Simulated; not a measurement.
Here is the system:

BAsO4:
```
CELL_PARAMETERS angstrom
     -2.28770     2.28770     3.43268
      2.28770    -2.28770     3.43268
      2.28770     2.28770    -3.43268
ATOMIC_POSITIONS crystal
  As 0.00000 0.00000 0.00000
  B  0.75000 0.25000 0.50000
  O  0.40920 0.28713 0.43030
  O  0.71287 0.14317 0.12207
  O  0.85683 0.97891 0.56970
  O  0.02109 0.59080 0.87793
```

This is the PBE-relaxed structure.

Problem. All from PBE in a plane-wave PAW code, unless another level is named. Estimate the smallest direct gap on the standard path.

Solution. 4.91 eV.

Problem. Next, the band gap?

Solution. 4.45 eV (indirect).

Problem. What about the electron effective mass?

Solution. 0.63, 0.73, 0.73 mₑ (principal values).

Problem. Predict the valence-band maximum.

Solution. at M.

Problem. Give the weight of the valence-edge state by species (Voronoi cells).

Solution. O 96 %, As 2 %.

Problem. Next, the weight of the conduction-edge state by species (Voronoi cells)?

Solution. O 71 %, As 24 %, B 5 %.

Space group I-4. The workflow started from an entry of the Crystallography Open Database (COD), which files this formula under 2 space groups. Its standing as an ambient phase is unchecked. The PBE relaxation kept the symmetry of its start; whether a distortion lowers the energy is not shown. Spin–orbit coupling is left out wherever it is not named.

Potentials: the later of the program's two PAW sets.
